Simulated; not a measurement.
Ge2BP:
```
CELL_PARAMETERS angstrom
      1.79206     1.03464     5.99290
     -1.79206     1.03464     5.99290
      0.00000    -2.06929     5.99290
ATOMIC_POSITIONS crystal
  B  0.00022 0.00022 0.00022
  P  0.89229 0.89229 0.89229
  Ge 0.49769 0.49769 0.49769
  Ge 0.35977 0.35977 0.35977
```

Relaxed with PBEsol. Special points in fractions of this cell's reciprocal vectors: Γ (0.000, 0.000, 0.000); T (0.500, 0.500, 0.500); H2 (0.813, 0.187, 0.500); H0 (0.500, -0.187, 0.187); L (0.500, 0.000, 0.000); S0 (0.343, -0.343, 0.000); S2 (0.657, 0.000, 0.343); F (0.500, 0.000, 0.500).

Task: List the band energies nearest the Fermi level at these points for DFT-PBEsol with PAW potentials.

Result: In eV from the Fermi level; about four levels below and three above (degenerate sets whole), none deeper than 8.9 eV; points with the same levels are listed once.

```
k                     below                above
--  -----------------------  -------------------
Γ         -2.27 -2.27 -0.85       0.24 0.24 0.76
T   -2.15 -2.15 -0.29 -0.29  1.19 2.82 3.13 3.13
H2  -5.87 -4.58 -3.50 -2.70       0.98 1.71 4.27
L   -4.84 -4.54 -3.83 -2.06       0.81 2.74 3.27
S0  -5.99 -4.53 -3.66 -2.71       0.82 2.80 3.22
F   -3.85 -1.77 -1.38 -0.31       0.20 1.77 3.42
```

Space group R3m. The start of the workflow was typed in or built on a structure type; neither database checked (COD, Materials Project) lists it. Whether it is the stable phase at ambient conditions was not checked. Symmetry was held in the PBEsol relaxation; its stability against distortions is not shown here. Scalar-relativistic: spin–orbit coupling is off unless named, which matters more the heavier the elements.

Potentials: the earlier of the program's two PAW sets. The files were generated under PBE; for other functionals the program regenerates the frozen cores, and for LDA and PBEsol the local potential too.
